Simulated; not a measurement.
YbSi2 in space group P4/mmm (No. 123; Si on 2f, Yb on 1b) under volume change, DFT-PBE with PAW potentials, shape and atoms relaxed at each volume.

```csv
V (Å³/atom),E − E(relaxed) (meV/atom),P (GPa)
18.918,41.0,7.63
19.541,[?],[?]
20.165,[?],[?]
20.789,0.0,0.00
21.412,3.7,-1.84
22.036,13.9,-3.40
22.659,29.9,-4.74
```

### Question
Complete the blanks.

### Answer

- 20.165, E − E(relaxed) (meV/atom): 4.1
- 20.165, P (GPa): 2.15
- 19.541, E − E(relaxed) (meV/atom): 17.2
- 19.541, P (GPa): 4.66

### Question
What does a third-order Birch–Murnaghan fit give for V₀, B₀ and B′?

### Answer
V₀ = 20.79 Å³/atom, B₀ = 66.1 GPa, B′ = 4.3.

The cell is a constructed one: a structure type filled with these elements; neither database checked (COD, Materials Project) lists it. COD files the formula under space group No. 191, so this cell is another polymorph or a model. Its standing as an ambient phase is unchecked. The PBE relaxation kept the symmetry of its start; whether a distortion lowers the energy is not shown. The workflow began spin-polarised and lost its moments. The 4f shell is in the valence. No Hubbard U is applied. Spin–orbit coupling is left out wherever it is not named.

Potentials: the later of the program's two PAW sets.
